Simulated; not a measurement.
With the unnamed program at the r²SCAN level (PAW), SiO₂ in the cubic phase (Fd-3m; Si on 8a, O on 16c) relaxes to a = 7.401 Å. Si has 4 nearest neighbours from 1.60 Å (tetrahedral); O has 2 nearest neighbours from 1.60 Å (linear). Its formation energy from the elements is -2.97 eV/atom, with no fitted shifts.

The Kohn–Sham gap is 6.05 eV (smallest direct gap 6.06 eV). The valence maximum lies at L and the conduction minimum at Γ. The screened hybrid HSE06 puts the gap at 7.16 eV. Electrons at the band edge weigh 0.60 mₑ (isotropic).

The bulk modulus is 157 GPa. The relaxed-ion elastic constants in GPa are C11 = 199, C12 = 137, C44 = 86.6. The elastic constants imply a Debye temperature near 705 K. Perturbation theory gives ε∞ = 2.01. Born charges are Si +3.47, O -1.74 e. The phonon dispersion is unstable, down to 88i cm⁻¹. Without the LO–TO term the highest mode at Γ lies at 1215 cm⁻¹. Bader charges are Si +3.38, O -1.69 e.

This is a known high-temperature phase of the composition, computed here at zero pressure and temperature. Symmetry was held in the r²SCAN relaxation. The references are the lowest solids computed at this level, not always the standard phases (solids in place of the gases).

Potentials: the later of the program's two PAW sets.
